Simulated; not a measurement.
Ti$_{3}$N$_{2}$S$_{2}$:
```yaml
crystal:
  lattice:
    - [3.13242, 0.00000, 0.00000]
    - [-1.56621, 2.71275, 0.00000]
    - [0.00000, 0.00000, 42.00000]
  atoms:
    - { symbol: S, position: [0.00000, 0.00000, 0.40676] }
    - { symbol: Ti, position: [0.33333, 0.66667, 0.44422] }
    - { symbol: N, position: [0.66667, 0.33333, 0.47109] }
    - { symbol: Ti, position: [0.00000, 0.00000, 0.50000] }
    - { symbol: N, position: [0.33333, 0.66667, 0.52891] }
    - { symbol: Ti, position: [0.66667, 0.33333, 0.55578] }
    - { symbol: S, position: [0.00000, 0.00000, 0.59324] }
```
Free-standing layer in the xy plane with vacuum along z and no interaction between images.

Relaxed with PBE.

Q: All from PBE in a plane-wave PAW code, unless another level is named. Give the dynamical stability at Γ.

A: no clearly imaginary mode.

Q: Predict the highest zone-centre frequency.

A: 533 cm⁻¹.

Space group P-3m1 (M3X2T2 MXene-type). The layer was typed in or built on a layer type; whether it exists free-standing was not checked. Symmetry was held in the PBE relaxation. No spin polarisation was allowed. As this level gives no gap, phonon frequencies hold no LO–TO term and depend on the k-mesh and smearing (Fermi–Dirac, 0.1 eV here).

Potentials: the later of the program's two PAW sets.
